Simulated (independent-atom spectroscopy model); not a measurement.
# LiNb₃O₇F: X-ray fluorescence

Material: LiNb₃O₇F, density 4.087 g/cm³ (from a DFT-relaxed cell). Simulated primary fluorescence of a thick homogeneous sample (Sherman equation, xraylib cascade cross sections); no secondary enhancement or detector response. Only a fixed set of main lines is modelled (Kα, Kβ; from Sc Lℓ, Lη, Lα, Lβ1-4,6,15, Lγ1-3; from Gd Mα and Mβ, which are rough), and Siegbahn partners within 80 eV are merged at their weighted mean. Lines under 1 keV or 0.3 % are left out.

Input settings:

```yaml
task: "xrf"
elements: ["Li", "Nb", "O", "F"]
counts: [1, 3, 7, 1]
density: 4.087   # g/cm^3
photon_energy: 20.216   # keV
incidence_angle: 45   # deg
take_off_angle: 45   # deg
```

Conditions: 20.216 keV photons, incidence 45°, take-off 45° from the surface.

| energy (keV) | assignment | relative intensity | depth (μm) |
| --- | --- | --- | --- |
| 2.166 | Nb Lα1,2 | 0.56 | 2.4 |
| 16.521 | Nb Kα2 | 52.2 | 27 |
| 16.615 | Nb Kα1 | 100.0 | 27 |
| 18.617 | Nb Kβ1,3 | 26.8 | 28 |
| 18.952 | Nb Kβ2 | 4.0 | 29 |

The depth is the 1/e sampling depth of each line in this geometry.

No peak is listed for Li, O, F: its lines are not excited, lie outside the range or fall under the cut.
